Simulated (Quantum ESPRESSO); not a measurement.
LiBH$_{4}$ (changed cell): field gradients at the nuclei

```
LiBH4
1.0
    6.95080     0.00000     0.00000
    0.00000     4.33804     0.00000
    0.00000     0.00000     6.62037
Li B H
4 4 16
Direct
  0.15976   0.25000   0.10909
  0.84024   0.75000   0.89091
  0.34024   0.75000   0.60909
  0.65976   0.25000   0.39091
  0.30346   0.25000   0.42830
  0.69654   0.75000   0.57170
  0.19654   0.75000   0.92830
  0.80346   0.25000   0.07170
  0.30361   0.52588   0.92205
  0.69639   0.47412   0.07795
  0.19639   0.47412   0.42205
  0.80361   0.52588   0.57795
  0.80361   0.97412   0.57795
  0.19639   0.02588   0.42205
  0.69639   0.02588   0.07795
  0.30361   0.97412   0.92205
  0.90818   0.25000   0.92438
  0.09182   0.75000   0.07562
  0.59182   0.75000   0.42438
  0.40818   0.25000   0.57562
  0.39976   0.25000   0.27407
  0.60024   0.75000   0.72593
  0.10024   0.75000   0.77407
  0.89976   0.25000   0.22593
```
The cell was made here from a computed Materials Project entry: H9 and its equivalents moved by 0.04 Å along (0.46, 0.07, -0.89), space group kept. The parent is LiBH4 in Pnma; whether this form has been observed was not checked. Stability against distortions was not tested.

Computed: field gradients by the PAW reconstruction of the field gradient on a scalar-relativistic PBE ground state (a modified build of Quantum ESPRESSO, JTH datasets), 30 Ha, k-mesh 4×5×4 through Γ.

| site | site symmetry | Vzz (a.u.) | η_Q | ∣C_Q∣ (MHz) |
|---|---|---|---|---|
| Li (atoms 1, 2, 3, 4) | m | under 0.02 | – | under 0.19 (⁷Li) |
| B (atoms 5, 6, 7, 8) | m | under 0.02 | – | under 0.19 (¹¹B) |
| H1 (atoms 9, 10, 11, 12, 13, 14, …) | 1 | 0.173 | 0.16 | 0.12 (²H) |
| H2 (atoms 17, 18, 19, 20) | m | 0.178 | 0.03 | 0.12 (²H) |
| H3 (atoms 21, 22, 23, 24) | m | 0.173 | 0.27 | 0.12 (²H) |

Quadrupole moments taken as inputs (sizes, barn, from the tables of PySCF and pymatgen): ⁷Li 0.0401, ¹¹B 0.0406, ²H 0.00286.

Principal values are ordered |Vxx| ≤ |Vyy| ≤ |Vzz|, η = (Vxx − Vyy)/Vzz, and C_Q = eQVzz/h is given by its size. Cores are frozen. Against all-electron runs on small test molecules, this scheme's |Vzz| missed by −3 to +1 % on H.
